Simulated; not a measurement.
SiGeBN:
```xyz
4
Lattice="1.6288 0.9404 5.4267 -1.6288 0.9404 5.4267 0.0000 -1.8808 5.4267" Properties=species:S:1:pos:R:3 pbc="T T T"
B      0.0000     0.0000     0.1783
N      0.0000     0.0000     1.7957
Ge     0.0000     0.0000     7.9956
Si     0.0000     0.0000    10.3810
```

Relaxed with r²SCAN+D4.

Map the valence electron density (e/Å³), cut off at 0.8 on the plane through (0.011, 0.011, 0.011) spanned by u = [1, 0, 0] and v = [-1, 1, 1] in lattice vectors, from DFT-r²SCAN+D4 with PAW potentials.

x is the fraction of u, y of v (the angle between them is 54°; rows are the nearest grid lines); atoms in the plane: B at (0.00, 0.00), N at (0.20, 0.10), Ge at (0.96, 0.48), Si at (0.25, 0.63).
```
|357999999998421000000012357753|
|557888999997421000000001235775|
|899975433332211000000000012468|
|699986422111110000000000001246|
|357998642100000000000000000123|
|346888653110000000000000000113|
|234455544321000000000011111122|
|234333233332100000001111222222|
|344432111233210000001123333333|
|665553211123321100001246999986|
|987665321123432100001248999999|
|999865543233443210000125999999|
|999965443333443211000013999999|
|999975322222222211000001259999|
|999974321111111110000000125999|
|799854211000000000000000001357|
|578764210000000000000000001235|
|579975311000000000000000001135|
|599999962100000000011122211235|
|699999996210000000011223332236|
|799999999952000000001234666667|
|799999999983100000001234688777|
|579999999997321000000113468855|
|357999999998421000000012357753|
```
Scale: ten equal steps from 0.037 (start of '0') to 0.800 (end of '9'), in the order '0123456789'; x runs from 0.000 to 1.00, y from 0.000 (bottom) to 1.00 (top).

The density is the valence pseudo-density with augmentation charge, so density and ELF within about 1 Å of a nucleus are not all-electron values.

Space group R3m. The start of the workflow was typed in or built on a structure type; neither database checked (COD, Materials Project) lists it. Its standing as an ambient phase is unchecked. The r²SCAN+D4 relaxation kept the symmetry of its start; whether a distortion lowers the energy is not shown. Its formation energy is positive at this level, so the cell may be metastable or incomplete.

Potentials: the earlier of the program's two PAW sets. The files were generated under PBE; for other functionals the program regenerates the frozen cores, and for LDA and PBEsol the local potential too.
